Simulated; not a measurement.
Ti$_{2}$Ga:
Space group P6₃/mmc (No. 194); a = 4.5304 Å, b = 4.5304 Å, c = 5.4695 Å, α = 90.00°, β = 90.00°, γ = 120.00°

```json
[
 {"atom": "Ti", "site": "2d", "symmetry": "-6m2", "x": "0.6667", "y": "0.3333", "z": "0.2500"},
 {"atom": "Ti", "site": "2a", "symmetry": "-3m.", "x": "0.0000", "y": "0.0000", "z": "0.0000"},
 {"atom": "Ga", "site": "2c", "symmetry": "-6m2", "x": "0.3333", "y": "0.6667", "z": "0.2500"}
]
```

Relaxed with PBE.

### Question
Which orbitals make up the states near the Fermi level in PBE (plane waves, PAW)?

### Answer
Within 0.5 eV of the Fermi level: Ti 3d 90 %, Ga 4p 5 %. Projections are on Löwdin-orthogonalised atomic valence shells; empty p or d shells of many metals are not among them.

### Question
Tabulate the density of states.

### Answer
States/eV per cell of 6 atoms, in 0.25 eV bins, energy from the Fermi level.

| E (eV) | total | Ti 3d | Ga 4p | Ga 4s |
|---|---|---|---|---|
| -7.85 | 0.67 | 0.01 | 0.04 | 0.26 |
| -7.60 | 0.82 | 0.02 | 0.06 | 0.33 |
| -7.35 | 1.00 | 0.04 | 0.08 | 0.44 |
| -7.10 | 1.26 | 0.07 | 0.10 | 0.60 |
| -6.85 | 1.66 | 0.13 | 0.13 | 0.88 |
| -6.60 | 1.59 | 0.17 | 0.11 | 0.90 |
| -6.35 | 2.71 | 0.48 | 0.16 | 1.65 |
| -6.10 | 3.86 | 0.90 | 0.16 | 2.49 |
| -5.85 | 1.09 | 0.32 | 0.03 | 0.66 |
| -5.60 | 0.20 | 0.06 | 0.00 | 0.12 |
| -5.35 | 0.00 | 0.00 | 0.00 | 0.00 |
| -5.10 | 0.00 | 0.00 | 0.00 | 0.00 |
| -4.85 | 0.00 | 0.00 | 0.00 | 0.00 |
| -4.60 | 0.00 | 0.00 | 0.00 | 0.00 |
| -4.35 | 0.00 | 0.00 | 0.00 | 0.00 |
| -4.10 | 0.30 | 0.06 | 0.13 | 0.01 |
| -3.85 | 2.03 | 0.44 | 0.80 | 0.07 |
| -3.60 | 3.02 | 0.71 | 1.26 | 0.14 |
| -3.35 | 2.37 | 0.72 | 0.95 | 0.16 |
| -3.10 | 2.51 | 0.85 | 1.03 | 0.15 |
| -2.85 | 2.14 | 0.79 | 0.83 | 0.13 |
| -2.60 | 2.31 | 0.90 | 0.89 | 0.10 |
| -2.35 | 2.96 | 1.43 | 1.10 | 0.06 |
| -2.10 | 4.40 | 2.20 | 1.68 | 0.05 |
| -1.85 | 5.01 | 2.58 | 1.86 | 0.04 |
| -1.60 | 4.75 | 2.70 | 1.61 | 0.03 |
| -1.35 | 8.48 | 5.23 | 2.81 | 0.04 |
| -1.10 | 5.56 | 3.74 | 1.53 | 0.03 |
| -0.85 | 3.17 | 2.08 | 0.84 | 0.04 |
| -0.60 | 6.38 | 5.34 | 0.66 | 0.04 |
| -0.35 | 9.69 | 8.77 | 0.47 | 0.02 |
| -0.10 | 7.64 | 6.89 | 0.36 | 0.03 |
| 0.15 | 6.49 | 5.69 | 0.42 | 0.04 |
| 0.40 | 1.43 | 1.29 | 0.05 | 0.00 |
| 0.65 | 6.39 | 5.88 | 0.22 | 0.01 |
| 0.90 | 5.79 | 5.23 | 0.28 | 0.03 |
| 1.15 | 7.60 | 6.94 | 0.31 | 0.04 |
| 1.40 | 6.57 | 6.04 | 0.27 | 0.01 |
| 1.65 | 7.85 | 7.28 | 0.21 | 0.03 |
| 1.90 | 7.11 | 6.54 | 0.22 | 0.05 |
| 2.15 | 10.65 | 9.68 | 0.38 | 0.12 |
| 2.40 | 15.71 | 14.53 | 0.40 | 0.27 |

Space group P6_3/mmc. The workflow started from a Materials Project entry (that database holds measured and hypothetical structures alike); the Crystallography Open Database files this formula in space group No. 194, but the cells were not matched. Whether it is the stable phase at ambient conditions was not checked. Symmetry was held in the PBE relaxation; whether a distortion lowers the energy is not shown. No spin polarisation was allowed. Axis ratios of metals converge slowly with the k-mesh, so a and c are less sure than the volume. Scalar-relativistic: spin–orbit coupling is off unless named, which matters more the heavier the elements.

Potentials: the later of the program's two PAW sets.
